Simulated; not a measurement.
Problem. Each is relaxed and computed with DFT-r²SCAN with PAW potentials. Which is the only one with a gap?
A) ErSb, rock salt
B) YSb, rock salt
C) RbBr, rock salt
D) TbP, rock salt

Solution. C, RbBr, rock salt. RbBr: gap 4.89 eV (direct); ErSb: metal; TbP: metal; YSb: metal. The 4f shell is in the valence, and the state reached may lie above the lowest one. Spin orders computed, not proven ground states: ErSb, rock salt ferromagnetic; TbP, rock salt ferromagnetic. Standing as an ambient phase not checked: ErSb, rock salt; TbP, rock salt; YSb, rock salt. All cells were relaxed under the symmetry of their starts (and spin orders); stability against distortions was not tested throughout. Rows with no word on spin ran without spin polarisation. No Hubbard U is applied. Spin–orbit coupling is left out wherever it is not named.

Potentials: the later of the program's two PAW sets.
